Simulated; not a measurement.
Yb3PbO:
Space group Pm-3m (No. 221); a = b = c = 4.7892 Å, α = β = γ = 90.00°

```json
[
 {"atom": "Pb", "site": "1a", "symmetry": "m-3m", "x": "0.0000", "y": "0.0000", "z": "0.0000"},
 {"atom": "O", "site": "1b", "symmetry": "m-3m", "x": "0.5000", "y": "0.5000", "z": "0.5000"},
 {"atom": "Yb", "site": "3c", "symmetry": "4/mm.m", "x": "0.0000", "y": "0.5000", "z": "0.5000"}
]
```

Relaxed with r²SCAN.

Task: Tabulate the valence density and the electron localisation function along the shortest Yb–Yb contact (3.39 Å), r²SCAN in a plane-wave PAW code.

Result: 

| distance from Yb (Å) | density (e/Å³) | ELF |
|---|---|---|
| 0.34 | 22.51 | 0.78 |
| 0.51 | 10.80 | 0.81 |
| 0.68 | 4.13 | 0.75 |
| 0.85 | 1.44 | 0.58 |
| 1.02 | 0.54 | 0.33 |
| 1.19 | 0.23 | 0.12 |
| 1.35 | 0.12 | 0.05 |
| 1.52 | 0.09 | 0.05 |
| 1.69 | 0.08 | 0.05 |
| 1.86 | 0.09 | 0.05 |
| 2.03 | 0.12 | 0.05 |
| 2.20 | 0.23 | 0.12 |
| 2.37 | 0.54 | 0.33 |
| 2.54 | 1.44 | 0.58 |
| 2.71 | 4.13 | 0.75 |
| 2.88 | 10.80 | 0.81 |
| 3.05 | 22.51 | 0.78 |

The density is the valence pseudo-density with augmentation charge, so density and ELF within about 1 Å of a nucleus are not all-electron values.

The workflow started from an entry of the Crystallography Open Database (COD). Its standing as an ambient phase is unchecked. Symmetry was held in the r²SCAN relaxation; whether a distortion lowers the energy is not shown. The workflow began spin-polarised and lost its moments. The 4f shell is in the valence. No Hubbard U is applied. Spin–orbit coupling is left out wherever it is not named.

Potentials: the later of the program's two PAW sets.
